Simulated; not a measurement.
fluorite-structured PaF2

Level of theory: DFT, PBE, scalar-relativistic, collinear spin; plane waves to 420 eV with PAW datasets, Γ-centred 10×10×10 mesh, 0.05 eV Gaussian smearing. The datasets are the program's generated set soft_2.

```xyz
3
Lattice="0.0000 2.8938 2.8938 2.8938 0.0000 2.8938 2.8938 2.8938 0.0000" Properties=species:S:1:pos:R:3 pbc="T T T"
Pa    0.0000    0.0000    0.0000
F     1.4469    1.4469    1.4469
F     4.3407    4.3407    4.3407
```

The cell came from substitution into a structure type; whether the compound takes it is for experiment to say.

Magnetic state: ferromagnetic, site spin moments Pa 1.04 μB.

The run above is the reference. The same cell was run again with other input settings; several of them aren't fit for production, so the rows show the settings' effect and aren't properties of the material.

```tsv
keys changed	outcome	ΔE (meV/atom)	P (GPa)	gap on the mesh (eV)	cell moment (μB)	largest force component (eV/Å)	SCF iterations	rough core-seconds	new warnings
none (reference)	converged	0.0	0.0	metal	1.35	0.000	–	–	–
hamiltonian.xc: "pbe" → "rpbe"	converged	–	3.8	metal	1.45	0.000	11	16	–
scf.occupations.width: 0.05 → null; scf.occupations.method: "gaussian" → "tetrahedron"	converged	-0.4	-0.1	metal	1.26	0.000	20	21	band table not solved further; tetrahedron derivatives may miss energy slope
basis.ecutwfc: 420 → "700 eV"	converged	-4.2	0.0	metal	1.35	0.000	11	40	–
scf.occupations.method: "gaussian" → "methfessel_paxton"; scf.occupations.width: 0.05 → 0.01; scf.n_extra_bands: 8; accuracy: "low"	converged	0.0	0.1	metal	1.40	0.000	14	19	–
scf.occupations.method: "gaussian" → "methfessel_paxton"; scf.occupations.width: 0.05 → 0.025; basis.ecutwfc: 420 → "550 eV"; scf.algorithm: "density_mixing"	converged	-3.6	0.0	metal	1.38	0.000	14	25	–
scf.n_extra_bands: 8	converged	0.0	0.0	metal	1.35	0.000	12	15	–
```

ΔE is the energy with the smearing extrapolated to zero. It is left out where the change alters the Hamiltonian or the spin treatment. The varied runs start from atomic densities (corrected by the program's trained start where that serves), with the default search for lower states unless a row changes it, while the reference went on from a saved state, so a magnet may end in another state whatever the setting.

**Question.** What happens with these changes: kpoints.mp_grid.grid: [10, 10, 10] → [5, 5, 5]?

**Answer.** outcome converged, ΔE (meV/atom) 2.1, P (GPa) 0.2, gap on the mesh (eV) metal, cell moment (μB) 1.29, largest force component (eV/Å) 0.000, SCF iterations 12, rough core-seconds 5.

2 further runs (cut off, refused for memory, with changed atoms or starts, or in doubt) are left out.

Of the reference: Semilocal functionals without a Hubbard U often give a metal, as here, for f-electron compounds that are insulators. No spin–orbit coupling, a notable omission for heavy elements. The run wasn't fully tested for a lower electronic state. Site moments are of spin, integrated over atomic spheres.

Hardware used for the timed runs behind this: 2 threads of Arm Neoverse N1. The hosts were shared with other jobs. The program was a development build.
